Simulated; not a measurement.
# AcSn2 (AlB2-type structure)

Method: PBEsol, scalar-relativistic; no spin polarisation; PAW, 600 eV, Γ-centred 8×8×8 mesh, 0.05 eV Gaussian smearing. The datasets are the program's generated set soft_2.

```xyz
3
Lattice="5.0260 0.0000 0.0000 -2.5130 4.3527 0.0000 0.0000 0.0000 4.3004" Properties=species:S:1:pos:R:3 pbc="T T T"
Ac    0.0000    0.0000    0.0000
Sn    0.0000    2.9018    2.1502
Sn    2.5130    1.4509    2.1502
```

The start was a prototype's sites filled with these elements, not a measured cell.

The cell above was scaled in volume, and shape and atoms were relaxed at each volume within its symmetry. Energies are counted from the cell above.

The cell is relaxed to zero pressure at this level.

```
V (Å³/atom)  ΔE (meV/atom)  P from the stress (GPa)
     30.105           8.32                     2.25
     30.732           1.91                     1.04
     31.359           0.00                     0.03
     31.987           1.84                    -0.87
     32.614           6.90                    -1.66
```

Q: Do the energies and the pressures agree? Compare −ΔE/ΔV between neighbouring points (1 meV/Å³ = 0.1602 GPa) with the mean of their pressures.

A: 
```json
{"interval (Å³/atom)": "30.10 to 30.73", "−ΔE/ΔV (GPa)": "1.6", "mean P (GPa)": "1.6"}
{"interval (Å³/atom)": "30.73 to 31.36", "−ΔE/ΔV (GPa)": "0.5", "mean P (GPa)": "0.5"}
{"interval (Å³/atom)": "31.36 to 31.99", "−ΔE/ΔV (GPa)": "-0.5", "mean P (GPa)": "-0.4"}
{"interval (Å³/atom)": "31.99 to 32.61", "−ΔE/ΔV (GPa)": "-1.3", "mean P (GPa)": "-1.3"}
```
They differ by 0.05 GPa at most.

Q: What do the two routes give for V0, B0 and B0′?

A: A third-order Birch–Murnaghan fit of the energies: V0 = 31.35 Å³/atom, B0 = 48 GPa, B0′ = 7.5. A polynomial of P in ln V, with B = −dP/d ln V at P = 0: V0 = 31.37 Å³/atom, B0 = 47 GPa, B0′ = 6.1. The two B0′ disagree, so these points don't fix it: a third derivative leans on the end points, and mesh and smearing noise enter it strongly.

B0·V0 = 48.4 GPa × 31.35 Å³ = 9.47 eV/atom sets the scale: near the minimum ΔE ≈ ½ B0 V0 x², with x = V/V0 − 1, and a pressure of 0.5 GPa squeezes the volume by about 1 %. At the ends of the curve: x = −4.0 % predicts 7.4 meV/atom and the run gives 8.3; x = +4.0 % predicts 7.7 meV/atom and the run gives 6.9. The lopsidedness is anharmonic: atoms resist being pushed together more than being pulled apart.

For elements this heavy, spin–orbit coupling would shift levels and gaps; it isn't included here. The run is a metal.

Wall-clock times with 3 atoms in the input, where recorded: PBEsol fixed-volume relaxation (4 runs), 13 to 15 s each; PBEsol single point, 21 s. They ran on 4 threads (processor not recorded). The times give a sense of scale, and aren't a controlled comparison. The program was a development build.
